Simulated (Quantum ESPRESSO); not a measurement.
```
KH
1.0
    0.00000     2.83625     2.83625
    2.83625     0.00000     2.83625
    2.83625     2.83625     0.00000
H K
1 1
Direct
  0.50000   0.50000   0.50000
  0.00000   0.00000   0.00000
```

The geometry is that of Materials Project entry mp-24084, symmetrised and not relaxed again.

What does norm-conserving LDA (Quantum ESPRESSO, 74 Ry, scalar-relativistic) give for the electronic structure near the Fermi level?

The LDA gap is direct, 3.07 eV at L.
